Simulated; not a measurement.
## ReO3-type TaI3

The computed numbers are results of PBE, scalar-relativistic (collinear spin) in a plane-wave PAW code at 420 eV, Γ-centred 6×6×3 mesh, 0.05 eV Gaussian smearing; PAW files: the program's generated set soft_2.

```
CELL_PARAMETERS angstrom
5.60815 0.00000 5.60815
0.00000 5.60815 5.60815
0.00000 0.00000 11.21630
ATOMIC_POSITIONS crystal
Ta 0.00000 0.00000 0.00000
I 0.50000 0.00000 0.75000
I 0.00000 0.00000 0.25000
I 0.00000 0.50000 0.75000
Ta 0.00000 0.00000 0.50000
I 0.50000 0.00000 0.25000
I 0.00000 0.00000 0.75000
I 0.00000 0.50000 0.25000
```

The start was a prototype's sites filled with these elements, not a measured cell. The ideal cubic cell shuts out tilts of the octahedra, which such structures often take.

Magnetic state: antiferromagnetic, site spin moments Ta 0.87, -0.87 μB.

The run above is the reference. The same cell was run again with other input settings; several of them aren't fit for production, so the rows show the settings' effect and aren't properties of the material.

```tsv
keys changed	outcome	ΔE (meV/atom)	P (GPa)	gap on the mesh (eV)	cell moment (μB)	largest force component (eV/Å)	SCF iterations	rough core-seconds	new warnings
none (reference)	converged	0.0	0.0	metal	0.00	0.000	–	–	–
hamiltonian.xc: "pbe" → "r2scan"; hamiltonian.hubbard: {"sites": [{"species": "Ta", "l": "d", "u_eff": 5.0}], "double_counting": "amf"}	converged	–	1.4	metal	0.00	0.000	25	210	cutoff below recommended; filled band counts differ across k points; look outside group; minimisation memory short
kpoints.mp_grid.grid: [6, 6, 3] → [8, 8, 4]	converged	-1.8	0.0	metal	0.00	0.000	15	80	–
kpoints.mp_grid.grid: [6, 6, 3] → [8, 8, 4]; scf.occupations.method: "gaussian" → "methfessel_paxton"; scf.occupations.width: 0.05 → 0.1; hamiltonian.dispersion: "d3bjatm"	converged	–	-1.0	metal	0.00	0.000	13	70	–
basis.ecutwfc: 420 → "18.4 Ry"; scf.eigensolver.kind: "davidson"; basis.precision: "f64"	converged	747.9	0.2	metal	0.00	0.000	10	18	cutoff below recommended
```

ΔE is the energy with the smearing extrapolated to zero. It is left out where the change alters the Hamiltonian or the spin treatment. The varied runs start from atomic densities (corrected by the program's trained start where that serves), with the default search for lower states unless a row changes it, while the reference went on from a saved state, so a magnet may end in another state whatever the setting.

What happens with these changes: scf.algorithm: "direct_min"; scf.occupations.width: 0.05 → null; scf.occupations.method: "gaussian" → "tetrahedron_uncorrected"; scf.eigensolver.kind: "davidson"; basis.precision: "f64"?

outcome refused, SCF iterations 0, rough core-seconds 0.1. Message: inconsistent input (scf.algorithm, scf.occupations.method): direct minimisation with tetrahedron occupations — the free energy that is minimised is that of smeared or fixed occupations, and a tetrahedron fill has neither; use a smearing scheme or fixed occupations, or the default algorithm without …

The pair part of a dispersion correction pulls inward (a three-body part mostly pushes out), and in metals and ionic crystals with large ions it often overbinds.

2 further runs (cut off, refused for memory, with changed atoms or starts, or in doubt) are left out.

Of the reference: Scalar-relativistic only: spin–orbit splittings of the heavy atoms' levels are missing. The run wasn't fully tested for a lower electronic state. The program warned that the potential is rough where the density is thin (voids or gaps), so long spacings are poorly fixed. Site moments are of spin, integrated over atomic spheres. Compounds of this kind are often insulators, so the metal found may come from the functional, which lacks a U or exact exchange, or from the structure.

Hardware for the timed runs behind this: 2 threads of Arm Neoverse V2. The hosts were shared with other jobs. The program was a development build.
